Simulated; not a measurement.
**CmC in the antiNiAs structure**

Level of theory: DFT, PBEsol, scalar-relativistic, collinear spin; plane waves to 420 eV with PAW datasets, 10×10×6 k-mesh, Gaussian smearing of 0.05 eV; PAW files: the program's generated set soft_2.

```
Cm C
1.0
     3.44186    0.00000    0.00000
    -1.72093    2.98074    0.00000
     0.00000    0.00000    5.98045
Cm C
2 2
Cartesian
  0.0000 1.9872 1.4951
  1.7209 0.9936 4.4853
  0.0000 0.0000 0.0000
  0.0000 0.0000 2.9902
```

The start was a prototype's sites filled with these elements, not a measured cell.

Magnetic state: ferromagnetic, site spin moments Cm 5.98; C -0.46 μB.

The run above is the reference. The same cell was run again with other input settings; several of them aren't fit for production, so the rows show the settings' effect and aren't properties of the material.

```tsv
keys changed	outcome	ΔE (meV/atom)	P (GPa)	gap on the mesh (eV)	cell moment (μB)	largest force component (eV/Å)	SCF iterations	rough core-seconds	new warnings
none (reference)	converged	0.0	0.0	metal	12.04	0.000	–	–	–
basis.ecutrho_ratio: 4 → 6; basis.ecutwfc: 420 → "550 eV"; basis.xc_grid: 4	converged	-3.1	0.0	metal	12.04	0.000	11	22	given moment on shells
hamiltonian.dispersion: "d3bj"	converged	–	-9.2	metal	12.04	0.000	12	16	given moment on shells
scf.algorithm: "direct_min"; scf.mixing.algorithm: "anderson"; scf.mixing.beta: 0.9; scf.mixing.ndim: 8	converged	0.0	0.0	metal	12.04	0.000	8	70	given moment on shells
```

ΔE is the energy with the smearing extrapolated to zero. It is left out where the change alters the Hamiltonian or the spin treatment. The varied runs start from atomic densities (corrected by the program's trained start where that serves), with the default search for lower states unless a row changes it, while the reference went on from a saved state, so a magnet may end in another state whatever the setting.

Task: What happens with these changes: hamiltonian.hubbard: {"sites": [{"species": "Cm", "l": "f", "u_eff": 6.0}], "double_counting": "amf"}?

Result: outcome converged, P (GPa) -0.2, gap on the mesh (eV) metal, cell moment (μB) 12.03, largest force component (eV/Å) 0.000, SCF iterations 12, rough core-seconds 18, new warnings filled band counts differ across k points.

Task: What happens with these changes: basis.ecutwfc: 420 → "300 eV"?

Result: outcome converged, ΔE (meV/atom) 226.3, P (GPa) 0.4, gap on the mesh (eV) metal, cell moment (μB) 12.03, largest force component (eV/Å) 0.000, SCF iterations 12, rough core-seconds 14, new warnings cutoff below recommended; given moment on shells.

The pair part of a dispersion correction pulls inward (a three-body part mostly pushes out), and in metals and ionic crystals with large ions it often overbinds.

Of the reference: Without a U the 5f levels of Cm lie too near the Fermi level, so their share of the states there, and what hangs on it, is overstated. Spin–orbit coupling, which matters for such heavy elements, is left out. The run wasn't fully tested for a lower electronic state. Site moments are of spin, integrated over atomic spheres. Only parallel moments were tried, so the real magnetic order may be another.

Hardware for the timed runs behind this: 4 threads of Arm Neoverse V2. The hosts were shared with other jobs. The program was a development build.
